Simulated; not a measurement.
## Frozen-phonon scan for SnS (rock salt)

SnS (rock salt)

```
CELL_PARAMETERS angstrom
      0.00000     5.74377     5.74377
      2.87189     0.00000     2.87189
      2.87189     2.87189     0.00000
ATOMIC_POSITIONS crystal
  Sn 0.25000 0.50000 0.50000
  Sn 0.75000 0.50000 0.50000
  S  0.00000 0.00000 0.00000
  S  0.50000 0.00000 0.00000
```

A phonon eigenvector at L = (0.5, 0.0, 0.0) is frozen into this cell: atom i moves by Q times the vector below, so Q is the largest atomic displacement, in Å. The cell is held. (q is in reciprocal vectors of the primitive cell; the cell shown is doubled to hold the pattern.)

```
atom       x       y       z
----  ------  ------  ------
Sn1   -0.577   0.577   0.577
Sn2    0.577  -0.577  -0.577
```

Atoms not listed stay in place.

Method: PBEsol (plane waves to 420 eV, PAW, scalar-relativistic). k mesh 7×14×14 (Γ-centred), Fermi-Dirac smearing 0.05 eV. The energy includes the smearing's −TS. Compression counts positive. As the smearing reaches across the gap at some points, energies and forces of such displacements shift with the k mesh and the smearing. SnS was relaxed with its symmetry unable to fall. The relaxation of SnS began in P3_121 and ended in this group. This is one of several known forms of SnS; the measured ambient cells at hand have space group No. 62. The zero of ΔE is the undisplaced structure.

```csv
Q (Å),ΔE (meV/cell),−dE/dQ from forces (eV/Å),P (GPa)
-0.280,669,4.629,1.6
-0.233,470,3.928,1.1
-0.187,303,3.195,0.7
-0.140,172,2.431,0.4
-0.093,77,1.639,0.2
-0.047,19,0.825,0.0
0.000,0,0.000,0.0
0.047,19,-0.825,0.0
0.093,77,-1.639,0.2
0.140,172,-2.431,0.4
0.187,303,-3.195,0.7
0.233,470,-3.928,1.1
0.280,669,-4.629,1.6
```

What the scan shows:

The energy at Q = 0.280 Å is 669 meV/cell. Space group of the distorted cell: R-3m (No. 166), lowered from Fm-3m. Symmetry of the curve: even: the same for both signs. Shape of the curve: a single well with its minimum at or next to zero displacement. This holds for this mode only: the undisplaced structure is a saddle, with an imaginary mode of 48i cm⁻¹ (DFPT) at X = (0.5, 0.5, 0.0). Harmonic wavenumber from the curvature (finite differences): 142 cm⁻¹. Wavenumber by perturbation theory (DFPT in the primitive cell, on the equivalent k mesh): 142 cm⁻¹.

(For displaced atoms, the force is minus the slope of the energy, and its curvature is a force constant, which sets phonon frequencies.)
